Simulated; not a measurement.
Bi2Te2Pb2S3: field gradients at two levels of theory

Cell: a COD entry (perhaps calculated rather than measured), its atoms then relaxed with PBE in this cell.

Space group P-3m1 (No. 164); a = 4.2579, c = 16.9431 Å, γ = 120.00°.

```csv
site,Wyckoff,site symmetry,x,y,z
Bi,2c,3m.,0.0000,0.0000,0.1954
Te,2d,3m.,0.3333,0.6667,0.9104
Pb,2d,3m.,0.3333,0.6667,0.6010
S7,2d,3m.,0.3333,0.6667,0.2988
S9,1b,-3m.,0.0000,0.0000,0.5000
```

One atom of each set is listed.

First run. Computed with an electronic-structure code: DFT, PBE, plane waves and PAW, scalar-relativistic, 420 eV cutoff, Γ-centred 8×8×2 k-points, Fermi–Dirac smearing 0.02 eV.

```tsv
site	V_zz (10²¹ V/m²)	η
Bi	-0.73	0.00
Te	1.01	0.00
Pb	0.69	0.00
S7	0.14	0.00
S9	-0.28	0.00
```

Second run. The same atoms and settings, except that the functional is r2SCAN and the cutoff is 500 eV.

Problem. What does the second run give?

Solution. 

```csv
site,V_zz,η,change of V_zz
Bi,-0.66,0.00,+0.07
Te,0.35,0.00,-0.66
Pb,0.64,0.00,-0.05
S7,0.071,0.00,-0.07
S9,-0.30,0.00,-0.02
```

The largest change of V_zz is on Te, from 1.01 to 0.35. In per cent, |V_zz| changes by -9 on Bi, -65 on Te, -8 on Pb (all sites that start above 0.5).

Spin–orbit coupling is left out, which by the program's warning shifts gradients at and beside heavy atoms such as Bi and Pb by some per cent, and by up to a factor of two.
For the first run: With a gap of 0.4 eV on this mesh, small gradients can still move by 0.1 × 10²¹ V/m² or more as the k-mesh gets denser.
For the second run: With a gap of 0.6 eV on this mesh, small gradients can still move by 0.1 × 10²¹ V/m² or more as the k-mesh gets denser.

Of two timed runs behind this (inputs of 9 atoms), the shorter took 58 s of wall time and the longer 63 s, on one thread of Arm Neoverse V2. Launch command: `dft run input.yaml --threads 1 --pin off --max-ram 3072MiB --backend cpu --events-out ev --progress --plain --runs-dir out`. The hosts were shared, so the times are rough. The program was a development build.
